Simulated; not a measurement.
PdI2 in space group Pnnm (No. 58; Pd on 2a, I on 4g) under volume change, DFT-PBE with PAW potentials, shape and atoms relaxed at each volume.

| V (Å³/atom) | E − E(relaxed) (meV/atom) | P (GPa) |
|---|---|---|
| 37.726 | 2.8 | 0.32 |
| 38.970 | (withheld) | (withheld) |
| 40.214 | 0.2 | 0.07 |
| 41.457 | 0.0 | 0.00 |
| 42.701 | 0.2 | -0.05 |
| 43.945 | 0.6 | -0.10 |
| 45.189 | (withheld) | (withheld) |

Question: Complete the blanks.

Answer: 
- 38.970, E − E(relaxed) (meV/atom): 1.1
- 38.970, P (GPa): 0.16
- 45.189, E − E(relaxed) (meV/atom): 1.2
- 45.189, P (GPa): -0.09

Question: What does a third-order Birch–Murnaghan fit give for V₀, B₀ and B′?

Answer: V₀ = 41.32 Å³/atom, B₀ = 2.1 GPa, B′ = 12.5.

The workflow started from a Materials Project entry (that database holds measured and hypothetical structures alike); the Crystallography Open Database copy checked does not list it. COD files the formula under space group No. 14. Whether it is the stable phase at ambient conditions was not checked. The PBE relaxation kept the symmetry of its start; whether a distortion lowers the energy is not shown. No spin polarisation was allowed. A crystal of weakly bound chains computed without a dispersion correction: the cell and the soft elastic constants depend strongly on that. Scalar-relativistic: spin–orbit coupling is off unless named, which matters more the heavier the elements.

Potentials: the later of the program's two PAW sets.
